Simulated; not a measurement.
Formation energy of AcSb (CsCl-type structure)

Computed with an electronic-structure code (plane waves, PAW, 600 eV cutoff): PBEsol, scalar-relativistic, no spin polarisation, 8×8×8 k-mesh, Gaussian smearing of 0.05 eV. The datasets are the program's generated set soft_2.

The cell came from substitution into a structure type; whether the compound takes it is for experiment to say.

Symmetry: Pm-3m, No. 221, cubic system. Conventional cell: a = 4.032 Å, b = 4.032 Å, c = 4.032 Å, α = 90.00°, β = 90.00°, γ = 90.00°. Around Ac (site symmetry m-3m) lie 8 Sb at 3.49 Å. Sb (site symmetry m-3m) has 8 Ac at 3.49 Å as nearest neighbours. (Shells end 15 % past the nearest neighbour.)

The elements were computed in their standard states with the same datasets, cutoff and functional (metals past bismuth relaxed, though not below 94.5 % of their measured volumes, the rest of the way estimated from pressure and bulk modulus). Absolute energies hang on the potentials; compare differences alone.

Energy of the relaxed cell (2 atoms, smearing extrapolated to zero): -22268.444 eV. Elements, in eV/atom: Ac -15858.377, Sb -6408.087.

Task: What is the formation energy?

Result: [-22268.444 − (1 × -15858.377 + 1 × -6408.087)] / 2 = -0.99 eV/atom, or -95 kJ per mole of atoms.

The value is for 0 K, without zero-point energy. A negative value shows stability against the elements alone, not against other compounds or structures.

Formal charges Ac³⁺, Sb³⁻ balance and leave closed shells on every ion, yet the run finds no gap: the anions' valence bands overlap the cations' empty bands by 0.6 eV on the mesh. A better functional would shrink the overlap, but with one this large it would likely leave a semimetal or metal.

Spin–orbit coupling, which matters for such heavy elements, is left out.

Run times: 5 of the runs behind this (PBEsol single point; inputs of 2 atoms) took 1.7 to 7.6 s of wall time each (median 2.7 s), on 4 threads of Arm Neoverse V1. Launch command: `dft run input.yaml --threads 4 --pin off --max-ram 4096MiB --backend cpu --events-out ev --progress --plain --runs-dir out`. The hosts were shared, so the times are rough. The program was a development build.
